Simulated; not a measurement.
## Stress against strain in Ta

```xyz
1
Lattice="-1.6513 1.6513 1.6513 1.6513 -1.6513 1.6513 1.6513 1.6513 -1.6513" Properties=species:S:1:pos:R:3 pbc="T T T"
Ta    0.0000    0.0000    0.0000
```

The cell comes from COD entry 1541266, which wasn't checked; take it as a given geometry.

No spin–orbit coupling, which matters for the heavy atoms here.

Level of theory: DFT, PBEsol, all-electron LAPW, scalar-relativistic.

Numerical set-up: a Γ-centred 17×17×17 k mesh, Fermi–Dirac smearing of 0.08 eV, basis error target 0.5 meV/atom, no spin polarisation.

The strain is applied along the Cartesian axes of the cell as listed (the other components stay zero). Fractional coordinates are held (clamped ions).

σ is the change of stress from the unstrained cell, whose pressure is -3.87 GPa (positive in compression); in σ tension is positive, so slopes are stress–strain coefficients at that pressure. In a metal the k mesh adds noise.

Only quantities that a quadratic follows smoothly over the whole series are listed; rougher ones are left out.

```tsv
εzz	σzz (GPa)	σxx (GPa)
-0.0300	-8.70	-5.14
-0.0200	-5.61	-3.33
0.0000	0.00	0.00
0.0100	2.54	1.53
0.0200	4.91	2.97
0.0300	7.15	4.33
```

Q: Fit the series and read off the stiffness at zero strain.

A: Least-squares fits y = p0 + p1 x + p2 x² to the rows give σzz (GPa): p1 = 264, p2 = -850; σxx (GPa): p1 = 158, p2 = -450. So C11 = 264 GPa and C12 = 158 GPa, which gives B = (C11 + 2 C12)/3 = 193 GPa.

Q: One run, at εzz = -0.0100, is withheld. Predict its row.

A: The fits give -2.73, -1.62; the run gave -2.71, -1.62.

Time and hardware: 7 timed runs behind this needed 21 to 57 s of wall time each (median 56 s), on one thread of Arm Neoverse V2 or Intel Xeon Platinum 8488C (Sapphire Rapids). Launch command: `dft run input.yaml --threads 1 --pin off --max-ram 3072MiB --backend cpu --events-out ev --progress --plain --runs-dir out`. The hosts were shared, so the times are rough. The program was a development build.
